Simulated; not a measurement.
LaScO2F in space group P4/mmm (No. 123; La on 1d, Sc on 1a, O on 2f, F on 1b) at seven volumes, DFT-PBEsol with PAW potentials, shape and atoms relaxed at each. One row is withheld.

```tsv
V (Å³/atom)	P (GPa)
12.253	16.55
12.657	10.10
13.061	4.63
13.465	0.00
13.869	-3.93
14.273	-7.25
14.677	?
```

### Question
Fit the shown pressures and predict the withheld one.

### Answer
Third-order Birch–Murnaghan: P = (3/2)B₀(x^(7/2) − x^(5/2))[1 + (3/4)(B′ − 4)(x − 1)] with x = (V₀/V)^(2/3). Least squares on the six rows gives V₀ = 13.465 Å³/atom, B₀ = 141.9 GPa, B′ = 4.49. At V = 14.677, x = 0.9442 and P = -10.08 GPa. The run itself gave -10.07 GPa.

The start of the workflow was typed in or built on a structure type; neither database checked (COD, Materials Project) lists it. Whether it is the stable phase at ambient conditions was not checked. The PBEsol relaxation kept the symmetry of its start. At this level the phase is dynamically unstable (imaginary phonons). No spin polarisation was allowed. The volume moved by -21 % from the start of the relaxation. Spin–orbit coupling is left out wherever it is not named.

Potentials: the earlier of the program's two PAW sets. The files were generated under PBE; for other functionals the program regenerates the frozen cores, and for LDA and PBEsol the local potential too.
